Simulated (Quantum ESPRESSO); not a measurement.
```
BN
1.0
    2.50786     0.00000     0.00000
   -1.25393     2.17187     0.00000
    0.00000     0.00000    13.00000
B N
1 1
Direct
  0.66667   0.33333   0.00000
  0.33333   0.66667   0.00000
```

The layer was cut from Materials Project entry mp-984 and relaxed with PBE+D3(BJ) in a cell 13.0 Å high, with the Coulomb interaction truncated along z.

Problem. What does norm-conserving PBE (Quantum ESPRESSO, 84 Ry, no spin-orbit coupling) give for the electronic structure near the Fermi level?

Solution. The PBE gap is direct, 4.70 eV at K. The valence-band maximum lies 5.82 eV below the vacuum level.
